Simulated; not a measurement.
Sb:
```xyz
1
Lattice="3.0982 0.0000 0.0000 -1.5491 2.6831 0.0000 0.0000 0.0000 26.0000" Properties=species:S:1:pos:R:3 pbc="T T F"
Sb     0.0000     0.0000    13.0000
```
The layer is periodic in x and y and isolated along z.

Relaxed with r²SCAN+D4.

Task: All from the unnamed program at the r²SCAN+D4 level (PAW), unless another level is named. Give the electronic character.

Result: metallic.

Task: Next, the gap with spin–orbit coupling?

Result: none.

Task: What about the work function?

Result: 4.73 eV.

Space group P6/mmm (flat triangular-type). The layer was typed in or built on a layer type; whether it exists free-standing was not checked. It is flat by the symmetry kept. The r²SCAN+D4 relaxation kept the symmetry of its start; its stability against distortions is not shown here. Spin–orbit coupling is left out wherever it is not named.

Potentials: the later of the program's two PAW sets.
